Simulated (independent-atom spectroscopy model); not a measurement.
X-ray reflectivity of Nb₂O₅ / Si

Calculated: specular X-ray reflectivity by Parratt recursion with Névot-Croce roughness and Henke factors; no beam divergence or background; θ is the grazing angle of incidence, not 2θ. Photon energy 6930.3 eV; layers from the top.

| layer | density (g/cm³) | thickness (nm) | roughness of its top (nm) |
| --- | --- | --- | --- |
| Nb₂O₅ | 3.97 | 6.16 | 0.36 |
| Si | 2.33 | substrate | 0.35 |

(θ (°), log₁₀ R): (0.100, -0.02), (0.150, -0.03), (0.200, -0.04), (0.250, -0.09), (0.300, -0.56), (0.350, -0.84), (0.400, -1.06), (0.450, -1.28), (0.500, -1.49), (0.550, -1.70), (0.600, -1.92), (0.650, -2.16), (0.700, -2.41), (0.750, -2.68), (0.800, -2.96), (0.850, -3.22), (0.900, -3.38), (0.950, -3.43), (1.000, -3.40), (1.050, -3.36), (1.100, -3.33), (1.150, -3.33), (1.200, -3.35), (1.250, -3.40), (1.300, -3.47), (1.350, -3.57), (1.400, -3.68), (1.450, -3.83), (1.500, -3.99), (1.550, -4.18), (1.600, -4.39), (1.650, -4.58), (1.700, -4.70), (1.750, -4.72), (1.800, -4.66), (1.850, -4.59), (1.900, -4.53), (1.950, -4.50), (2.000, -4.49), (2.050, -4.51)

The reflectivity stays below one half from 0.3° on. Away from its ends the grid shows 2 minima deeper than 0.02 in log₁₀ R, and log₁₀ R is -4.5 at 2.05°.
